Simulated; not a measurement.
SrSi:
```xyz
4
Lattice="2.4091 -5.6864 0.0000 2.4091 5.6864 0.0000 0.0000 0.0000 4.0492" Properties=species:S:1:pos:R:3 pbc="T T T"
Sr     2.4091    -1.5823     3.0369
Sr     2.4091     1.5823     1.0123
Si     2.4091    -4.9590     3.0369
Si     2.4091     4.9590     1.0123
```

Relaxed with PBE.

Task: Which orbitals make up the states near the Fermi level in PBE in a plane-wave PAW code?

Result: Within 0.5 eV of the Fermi level: Si 3p 38 %, Sr 5s 12 %, Si 3s 5 %, outside the projected shells 45 %. Projections are on Löwdin-orthogonalised atomic valence shells; empty p or d shells of many metals are not among them.

Task: Tabulate the density of states.

Result: States/eV per cell of 4 atoms, in 0.25 eV bins, energy from the Fermi level.

```tsv
E (eV)	total	Si 3p	Si 3s	Sr 5s
-7.85	0.97	0.24	0.67	0.04
-7.60	0.00	0.00	0.00	0.00
-7.35	0.72	0.19	0.49	0.02
-7.10	0.51	0.14	0.35	0.01
-6.85	0.51	0.14	0.34	0.01
-6.60	0.50	0.14	0.34	0.01
-6.35	0.50	0.14	0.34	0.01
-6.10	0.55	0.15	0.37	0.01
-5.85	0.58	0.15	0.39	0.02
-5.60	1.22	0.32	0.72	0.15
-5.35	1.46	0.41	0.84	0.15
-5.10	1.02	0.32	0.59	0.08
-4.85	0.43	0.15	0.24	0.03
-4.60	0.00	0.00	0.00	0.00
-4.35	0.00	0.00	0.00	0.00
-4.10	0.00	0.00	0.00	0.00
-3.85	0.33	0.24	0.01	0.07
-3.60	1.16	0.83	0.04	0.24
-3.35	2.21	1.66	0.08	0.36
-3.10	2.08	1.61	0.11	0.26
-2.85	2.33	1.89	0.12	0.20
-2.60	2.70	2.17	0.14	0.24
-2.35	2.61	2.15	0.12	0.17
-2.10	2.22	1.93	0.07	0.07
-1.85	1.98	1.60	0.08	0.15
-1.60	3.48	2.70	0.12	0.37
-1.35	3.22	2.51	0.10	0.29
-1.10	1.91	1.54	0.05	0.06
-0.85	2.39	1.84	0.03	0.11
-0.60	1.17	0.84	0.01	0.07
-0.35	1.04	0.60	0.03	0.08
-0.10	1.32	0.54	0.08	0.16
0.15	1.82	0.57	0.11	0.25
0.40	2.84	0.87	0.14	0.33
0.65	2.83	0.86	0.19	0.27
0.90	2.63	0.71	0.19	0.28
1.15	2.69	0.59	0.17	0.37
1.40	2.28	0.35	0.14	0.42
1.65	1.65	0.43	0.13	0.21
1.90	2.44	0.55	0.19	0.29
2.15	2.22	0.43	0.14	0.27
2.40	3.03	0.53	0.15	0.41
2.65	4.15	0.73	0.21	0.70
2.90	4.06	0.66	0.16	0.55
3.15	4.02	0.57	0.19	0.37
3.40	4.27	0.46	0.16	0.28
3.65	4.18	0.41	0.13	0.29
```

Space group Cmcm. The workflow started from an entry of the Crystallography Open Database (COD). Whether it is the stable phase at ambient conditions was not checked. The PBE relaxation kept the symmetry of its start; its stability against distortions is not shown here. Scalar-relativistic: spin–orbit coupling is off unless named, which matters more the heavier the elements.

Potentials: the later of the program's two PAW sets.
